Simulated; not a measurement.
HgS:
```yaml
crystal:
  lattice:
    - [4.20079, 0.00000, 0.00000]
    - [-2.10039, 3.63799, 0.00000]
    - [0.00000, 0.00000, 9.57356]
  atoms:
    - { symbol: Hg, position: [0.73281, 0.00000, 0.66667] }
    - { symbol: Hg, position: [0.00000, 0.73281, 0.33333] }
    - { symbol: Hg, position: [0.26719, 0.26719, 0.00000] }
    - { symbol: S, position: [0.48366, 0.00000, 0.16667] }
    - { symbol: S, position: [0.00000, 0.48366, 0.83333] }
    - { symbol: S, position: [0.51634, 0.51634, 0.50000] }
```

Relaxed with r²SCAN+D4.

Task: Give the Bader charges and basin volumes of the independent atoms, plane-wave PAW r²SCAN+D4.

Result: 

```csv
atom,Bader charge (e),Bader volume (Å³)
Hg1,+0.58,24.1
S4,-0.58,24.7
```

Space group P3_221. The r²SCAN+D4 relaxation kept the symmetry of its start. Spin–orbit coupling is left out wherever it is not named.

Potentials: the later of the program's two PAW sets.
